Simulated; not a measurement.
## NiS single point

input.yaml

```yaml
crystal:
  lattice:
    - [1.941652, 3.363038, 0.0]
    - [-1.941652, 3.363038, 0.0]
    - [0.0, 0.0, 6.449746]
  atoms:
    - { symbol: S, position: [0.3333, 0.3334, 0.25] }
    - { symbol: S, position: [0.6666, 0.6667, 0.75] }
    - { symbol: Ni, position: [0.0, 0.0, 0.0] }
    - { symbol: Ni, position: [0.0, 0.0, 0.5] }
  symmetry: { tolerance: 0.0003 }
kpoints:
  mp_grid: { grid: [10, 10, 5], shift: [0, 0, 0] }
  band_path:
    path:
      - [0.0, 0.0, 0.0]
      - [0.49999996, -1.4e-07, 0.0]
      - [0.66666652, 0.33333312, 0.0]
      - [0.0, 0.0, 0.0]
      - [0.0, 0.0, 0.5]
      - [0.49999996, -1.4e-07, 0.5]
      - [0.66666652, 0.33333312, 0.5]
      - [0.0, 0.0, 0.5]
      - [0.49999996, -1.4e-07, 0.5]
      - [0.49999996, -1.4e-07, 0.0]
      - [0.66666652, 0.33333312, 0.5]
    npoints: 6
magnetization:
  spin_polarized: false
scf:
  occupations: { method: fermi_dirac }
  lower_state_search: "off"
  max_iter: 200
hamiltonian:
  pseudopotentials: { kind: paw }
  xc: r2scan
basis:
  ecutwfc: 500
  fft_grid_basis: typed
output:
  forces: true
  stress: true
  eigenvalues: true
  bader: true
  populations: true
  elf: true
  write_potential: true
  volumetric_format: npy
  dos:
    e_range: [-12, 8]
    de: 0.05
    projected: { site_lists: { Ni: [Ni], S: [S] } }
checkpoint:
  read: saved_state
```

The run starts from an earlier solution of this cell. 

Excerpt of what it printed:

```
Warning: the atoms were moved onto the symmetric positions of the space group found under crystal.symmetry.tolerance 3.0e-4 (fractional; no operation is sought that the atoms, as they stand in a round, miss by more than twice it, and no atom is moved by as much as it), and the run uses the moved positions.
Pseudopotentials: kind: paw
Pseudopotential: S, paw, valence charge 6, recommended cutoff 500 eV (meta_gga), S.paw
Pseudopotential: Ni, paw, valence charge 18, recommended cutoff 500 eV (meta_gga), Ni.paw
Functional definition: r2SCAN
  exchange = r2scan_x(k0 = k0, k1 = k1, a1 = a1)
  correlation = r2scan_c
Crystal: 4 atoms, lattice volume = 84.232 Å³
Basis set: ecut = 500 eV, 2105 PW (Γ), exchange–correlation on 120×120×192 points (64 copies of the dense FFT grid, shifted against one another)
Bands: 29, of which v1, the nominal top of the filled ones, is band 24 counted from 1 (23 counted from 0)
Symmetry: 24 space group operations
Space group: P63/mmc (ITA 194), of the structure as read, at distance tolerance 1.3e-3 Å
k-points: 42 of 500
Initial density: read from a saved state, or passed on in memory by an earlier SCF of this step, an earlier step, the calling program or the single point that the run made first
Functional: x = r2scan, c = r2scan; τ floored in thin density (d = 2e-4 eV/Å³)
SCF iter   1: F=-13500.1280 eV  Δρ=3.46e-3  dr2=1.37e-3  dr2_τ=3.01e-3
SCF iter   2: F=-13500.1293 eV  Δρ=4.45e-4  dr2=7.80e-5  dr2_τ=5.24e-6
SCF iter   3: F=-13500.1293 eV  Δρ=4.49e-4  dr2=9.66e-5  dr2_τ=5.09e-7
SCF iter   4: F=-13500.1294 eV  Δρ=2.45e-5  dr2=2.86e-7  dr2_τ=1.09e-7
SCF iter   5: F=-13500.1294 eV  Δρ=1.91e-5  dr2=2.08e-7  dr2_τ=9.28e-10
SCF iter   6: F=-13500.1294 eV  Δρ=9.50e-6  dr2=5.28e-8  dr2_τ=2.16e-10
Free energy (F): -13500.1294 eV
Harris-Foulkes:  -13500.1294 eV  (|F-HF|=5.16e-8)
Internal energy: -13499.9657 eV  (E = F + TS)
E sigma→0 (E₀):  -13500.0475 eV
Entropy (-TS):   -0.1637 eV (-40.931 meV/atom)
Fermi energy:    5.9445 eV
--- Per-component energies (eV) ---
  E_band       = -1020.7139
  E_kinetic    = 756.4709
  E_local      = -10202.9948  (includes V_loc(G=0)·N_el)
  E_nonlocal   = 1364.6264
  E_hartree    = 4303.6732
  E_xc         = -326.2145
  E_vxc        = -400.0558  (∫ρ·V_xc dr)
  E_paw        = -4528.3725  (= ΣΔE_a)
  E_vpaw       = -1170.2126  (= ΣTr[D̂ρ^β])
  E_aug_tail   = 0.0005  (compensation charges beyond the density's cutoff)
  E_vtau       = 24.1335  (kinetic-family band-sum trace: ∫τ·v_τ [+ j·A + Jᵃ·Aᵃ] dr)
  E_ewald      = -4866.3351
  E_core_change = -0.8197  (= ΣΔE_core)
  E_smearing   = -0.1637  (= −TS)
--- Stress (GPa, compression-positive) ---
      -21.2612       0.0000       0.0000
        0.0000     -21.2612       0.0000
        0.0000       0.0000     -25.0767
  P = ⅓ Tr σ = -22.5330 GPa (-225.330 kbar)
--- Löwdin populations: 4 sites ---
  site symbol       q [e]
     0      S      6.6037
     1      S      6.6037
     2     Ni     17.2755
     3     Ni     17.2755
  spilling = 0.0050 (of n_electrons = 48.0000)
--- Bader charges: 4 sites ---
  site symbol  charge [e]  shift [e]
     0      S     -0.7265     0.0023
     1      S     -0.7265     0.0023
     2     Ni      0.7265     0.0023
     3     Ni      0.7265     0.0023
```

Origin: a known structure type with other elements, at an estimated volume, so it need not be a known compound. Caveats: no spin polarisation, so a magnetic state may lie lower; atoms or cell far from equilibrium.

Cost: the run behind this (4 atoms in its input) took 37 s of wall time on one thread (processor not recorded). The program was a development build.
